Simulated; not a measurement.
# Li6Ti2O7 — electric field gradients

The cell is a Materials Project structure (computed, not necessarily an observed phase), taken as it stands.

Space group C2 (No. 5); a = 9.9441, b = 5.8504, c = 5.1315 Å, β = 110.83°.

```csv
site,Wyckoff,site symmetry,x,y,z
Li1,4c,1,0.6369,0.7136,0.2753
Li2,4c,1,0.6350,0.2672,0.2700
Li3,4c,1,0.6307,0.9938,0.6862
Ti,4c,1,0.1364,0.9916,0.7615
O9,2a,2,0.5000,0.4947,0.0000
O10,2b,2,0.5000,0.7188,0.5000
O11,4c,1,0.7474,0.9888,0.4491
O12,4c,1,0.7476,0.2337,0.9982
O15,2b,2,0.5000,0.2636,0.5000
```

One atom of each set is listed; the run and its k-mesh use a cell of 15 atoms with edges of 5.77, 5.77, 5.13 Å.

All values are calculated (DFT, r2SCAN, plane waves and PAW, scalar-relativistic, 500 eV cutoff, Γ-centred 5×5×5 k-points, Fermi–Dirac smearing 0.02 eV), not measured.

C_Q = eQV_zz/h, which is 24.18 MHz for Q = 1 b and V_zz = 10²¹ V/m²; η = (V_xx − V_yy)/V_zz.

7Li: I = 3/2, Q = -40.10 mb; ⁴⁹Ti: I = 7/2, Q = 247.0 mb; ¹⁷O: I = 5/2, Q = -25.58 mb. Q values from Pyykkö, Mol. Phys. 116, 1328 (2018).

```json
{"site": "Li1", "atoms": "2", "first shell": "5 O at 1.97–2.11 Å", "V_zz (10²¹ V/m²)": "-0.16", "η": "0.92", "C_Q (MHz)": "0.151"}
{"site": "Li2", "atoms": "2", "first shell": "5 O at 1.98–2.08 Å", "V_zz (10²¹ V/m²)": "0.16", "η": "0.79", "C_Q (MHz)": "-0.153"}
{"site": "Li3", "atoms": "2", "first shell": "5 O at 1.96–2.24 Å", "V_zz (10²¹ V/m²)": "-0.057", "η": "0.99", "C_Q (MHz)": "0.056"}
{"site": "Ti", "atoms": "2", "first shell": "6 O at 1.84–2.13 Å", "V_zz (10²¹ V/m²)": "-2.83", "η": "0.57", "C_Q (MHz)": "-16.9"}
{"site": "O9", "atoms": "1", "first shell": "4 Li at 2.03–2.04 Å, 2 Ti at 2.13 Å", "V_zz (10²¹ V/m²)": "2.08", "η": "0.60", "C_Q (MHz)": "-1.29"}
{"site": "O10", "atoms": "1", "first shell": "2 Ti at 2.03 Å, 4 Li at 2.07–2.08 Å", "V_zz (10²¹ V/m²)": "-2.49", "η": "0.06", "C_Q (MHz)": "1.54"}
{"site": "O11", "atoms": "2", "first shell": "1 Ti at 1.84 Å, 5 Li at 1.96–2.00 Å", "V_zz (10²¹ V/m²)": "-0.52", "η": "0.31", "C_Q (MHz)": "0.321"}
{"site": "O12", "atoms": "2", "first shell": "2 Ti at 1.96–2.00 Å, 4 Li at 2.08–2.24 Å", "V_zz (10²¹ V/m²)": "-2.58", "η": "0.40", "C_Q (MHz)": "1.60"}
{"site": "O15", "atoms": "1", "first shell": "2 Ti at 2.03 Å, 4 Li at 2.05–2.08 Å", "V_zz (10²¹ V/m²)": "-2.23", "η": "0.07", "C_Q (MHz)": "1.38"}
```

At Ti V_zz points along its shortest bond, to O (within 2°).

At this cell the principal stresses reach 5 GPa in size with r2SCAN, which can matter for small gradients. The largest force is 0.5 eV/Å, so the atoms aren't at the calculated equilibrium and relaxing them would move these values. With these PAW files V_zz is typically within 2 to 3 % of all-electron values, but misses above 10 % occur on Li. Where η is near 1 the sign of V_zz means little.

Time and hardware: the run behind this (15 atoms in its input) took 1.7 min of wall time on one thread of Arm Neoverse V1. Command: `dft run input.yaml --threads 1 --pin off --max-ram 2560MiB --backend cpu --events-out ev --progress --plain --runs-dir out`. The host was shared with other jobs. The program was a development build.
